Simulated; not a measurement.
This cell was written in a non-standard basis with a shifted origin.

```yaml
crystal:
  lattice:
    - [0.49922, -7.69440, -5.29046]
    - [2.71357, 9.31047, 3.24323]
    - [3.35784, 7.02293, 6.63100]
  atoms:
    - { symbol: In, position: [0.93050, 0.09118, 0.59820] }
    - { symbol: In, position: [0.09717, 0.09118, 0.09820] }
    - { symbol: In, position: [0.76383, 0.59118, 0.59820] }
    - { symbol: P, position: [0.26383, 0.59118, 0.59820] }
    - { symbol: P, position: [0.59717, 0.09118, 0.09820] }
    - { symbol: P, position: [0.43050, 0.09118, 0.59820] }
```

What is the symmetry of this crystal? Give space group, standard cell and sites.

Hexagonal, point group 622, Pearson symbol hP6; the primitive cell holds 6 atoms. Sites, in one of the equivalent choices of origin:

Space group P6₄22 (No. 181); a = b = 4.138 Å, c = 9.351 Å, α = β = 90.00°, γ = 120.00°

```json
[
 {"atom": "In", "site": "3c", "symmetry": "222", "x": "0.5000", "y": "0.0000", "z": "0.0000"},
 {"atom": "P", "site": "3d", "symmetry": "222", "x": "0.5000", "y": "0.0000", "z": "0.5000"}
]
```

The structure was relaxed: r2SCAN, not spin-polarised, no dispersion term. This is a model phase: the elements were set into a structure type, and it need not exist. Analysis: spglib and pymatgen, 0.01 Å.
